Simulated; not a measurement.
**Energy ranking of AgAs2 structures**

Computed with an electronic-structure code, DFT PBE, scalar-relativistic, plane waves, PAW. Settings: cutoff 420 eV, Γ-centred meshes spaced at most about 0.3 Å⁻¹, and about 0.25 Å⁻¹ or finer for metals (2π included), Gaussian smearing. No spin polarisation.

Energies over the elements count from the elements' standard structures at the same level, with no fitted energy shifts.

These are static total energies at zero pressure. Larger cells and other orderings weren't all tried, so the list isn't exhaustive. The reference form of As is held partly by dispersion forces, which this level lacks.

Invented guesses were relaxed alike, and ends that match in structure were merged. ΔE counts from the first row. Coordination counts As atoms around Ag (those within 1.25 times the shortest such distance or 1.15 times the sum of covalent radii; a plus sign parts nearer from farther groups; the shortest distance is added where it is long for a bond). The ends were matched against large subsets of the Crystallography Open Database and the Materials Project, so a missing match doesn't prove that a structure is unreported.

```json
{"#": "1", "reached from": "Ag between sheets of the Te type, stage 1", "type and space group": "P4/mmm (No. 123)", "atoms": "3", "Å³/atom": "21.3", "coordination": "Ag 8", "ΔE (meV/atom)": "0", "gap on mesh (eV)": "0.00", "in databases": "no match"}
{"#": "2", "reached from": "AlB2 type (P6/mmm)", "type and space group": "P6/mmm (No. 191)", "atoms": "3", "Å³/atom": "19.5", "coordination": "Ag 12 from 3.2 Å", "ΔE (meV/atom)": "55", "gap on mesh (eV)": "0.00", "in databases": "no match"}
{"#": "3", "reached from": "MoSi2 (C11b) type (I4/mmm)", "type and space group": "I4/mmm (No. 139)", "atoms": "3", "Å³/atom": "20.7", "coordination": "Ag 2+8", "ΔE (meV/atom)": "68", "gap on mesh (eV)": "0.00", "in databases": "no match"}
```

The lowest: Space group P4/mmm (No. 123), tetragonal, a = 3.933 Å, c = 4.130 Å. Around Ag lie 8 As at 2.85 Å; As is surrounded by 4 As at 2.78 Å and 4 Ag at 2.85 Å. Its energy over the elements is +0.23 eV/atom. A positive value: parting into the elements would lower its energy. An observed structure of this formula, if there is one, may be missing.

```
CELL_PARAMETERS angstrom
3.93267 0.00000 0.00000
0.00000 3.93267 0.00000
0.00000 0.00000 4.13006
ATOMIC_POSITIONS crystal
Ag 0.00000 0.00000 0.50000
As 0.00000 0.50000 0.00000
As 0.50000 0.00000 0.00000
```

The second: Space group P6/mmm (No. 191), hexagonal, a = 4.916 Å, c = 2.793 Å. Around Ag lie 2 Ag at 2.79 Å and 12 As at 3.16 Å; As has 5 As at 2.79–2.84 Å and 6 Ag at 3.16 Å. Counting As atoms around Ag, the first has Ag 8 and the second has Ag 12 from 3.2 Å. Cells relaxed within their symmetry can be saddle points. Some candidate types were left out of the draw beforehand, so a known form may be missing.
